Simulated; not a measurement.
Values for one crystal, relaxed and computed with PBEsol in a plane-wave PAW code; other levels are named.

```yaml
volume_per_atom: 14.30 Å³
electronic_character: metallic (no gap)
zone_centre_stability: no imaginary mode at Γ
Poisson's ratio: 0.20
Pressure derivative B′: 4.3
Young's modulus: 359 GPa
Gap with spin–orbit coupling: none (metallic)
```

### Question
Which of these materials gives this?
(A) InAs, nearly rock salt
(B) InAgTe2, P-4m2 (In on 1c, Ag on 1a, Te on 2g)
(C) TaSi2, P6_222 (Ta on 3c, Si on 6i)
(D) Sn2GeTe3, P-3m1 (Sn on 2d, Ge on 1b, Te on 2d, Te on 1a)

### Answer
C, TaSi2, P6_222 (Ta on 3c, Si on 6i)

The PBEsol relaxation kept the symmetry of its start. The run is not spin-polarised. On the denser mesh and wider smearing of the elastic run this cell carries a stress of 0.5 GPa. Spin–orbit coupling is left out wherever it is not named.

Potentials: the later of the program's two PAW sets.
